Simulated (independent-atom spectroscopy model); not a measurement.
Angle-resolved photoemission from 8.2 nm Bi₂Se₃ on SiC

Simulated: angle-resolved photoelectron peak ratio of a uniform film on a substrate, with effective attenuation lengths from TPP-2M inelastic mean free paths (nominal band gaps) corrected for elastic scattering by the single-scattering albedo, Dirac-Hartree-Slater cross sections, magic-angle geometry in the dipole approximation. Angles are from the surface normal. Film Bi₂Se₃ (6.09 g/cm³) on SiC (3.21 g/cm³), photon energy 1486.7 eV, peaks Bi 4f7/2 (film) and C 1s (substrate).

Attenuation lengths: 2.36 nm for the film peak in the film, 2.17 nm for the substrate peak in the film and 2.32 nm in the substrate.

The ratio is R = R∞·[1 − exp(−d/(L_f cos θ))]/exp(−d/(L_s cos θ)), with L_f and L_s the first two lengths and R∞ = 3.276 the ratio of the bulk signals, which holds the third.

```tsv
emission angle (°)	film/substrate ratio
0	138
10	147
20	177
30	251
```
